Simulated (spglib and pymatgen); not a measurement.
Input:

```
Ba(CdP)2
1.0
    4.43720     0.00000     0.00000
   -2.21860     3.84273     0.00000
    0.00000     0.00000     7.61485
Ba Cd P
1 2 2
Direct
  0.00000   0.00000   0.00000
  0.66667   0.33333   0.36969
  0.33333   0.66667   0.63031
  0.66667   0.33333   0.73157
  0.33333   0.66667   0.26843
```

Question: Determine the space group and list the independent atoms.

Answer: Trigonal, point group -3m, Pearson symbol hP5; the primitive cell holds 5 atoms. Sites, in one of the equivalent choices of origin:

Space group P-3m1 (No. 164); a = 4.4372 Å, b = 4.4372 Å, c = 7.6148 Å, α = 90.00°, β = 90.00°, γ = 120.00°

```json
[
 {"atom": "Ba", "site": "1a", "symmetry": "-3m.", "x": "0.0000", "y": "0.0000", "z": "0.0000"},
 {"atom": "Cd", "site": "2d", "symmetry": "3m.", "x": "0.6667", "y": "0.3333", "z": "0.3697"},
 {"atom": "P", "site": "2d", "symmetry": "3m.", "x": "0.3333", "y": "0.6667", "z": "0.2684"}
]
```

Structure: Materials Project mp-8279, relaxed with DFT. Analysis: spglib and pymatgen, 0.01 Å.
